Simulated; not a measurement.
B₆P in space group R-3m (No. 166; B on 18h, B on 18h, P on 6c), DFT-PBEsol with PAW potentials, all energies at zero smearing, with the estimated change up to a 700 eV cutoff added, with one set of potentials and settings (totals compare only within such a set). Cell of 14 atoms (12 B, 2 P): -3316.191 eV.

| element | reference phase | E (eV/atom) |
|---|---|---|
| B | R-3m, 12 atoms in the cell | -152.6704 |
| P | Cmce, 4 atoms in the cell | -740.0363 |

Formation energy per atom, worked out: (-3316.191 − 12×(-152.6704) − 2×(-740.0363))/14 = -0.291 eV/atom (-28 kJ per mol of atoms), at 0 K, without zero-point energy or fitted corrections.

The first step of the workflow began from a Materials Project structure, measured or hypothetical; the Crystallography Open Database copy checked does not list it. Its standing as an ambient phase is unchecked. The PBEsol relaxation kept the symmetry of its start; its stability against distortions is not shown here. The references are the lowest solids computed at this level, not always the standard phases.

Potentials: the earlier of the program's two PAW sets. The files were generated under PBE; for other functionals the program regenerates the frozen cores, and for LDA and PBEsol the local potential too.
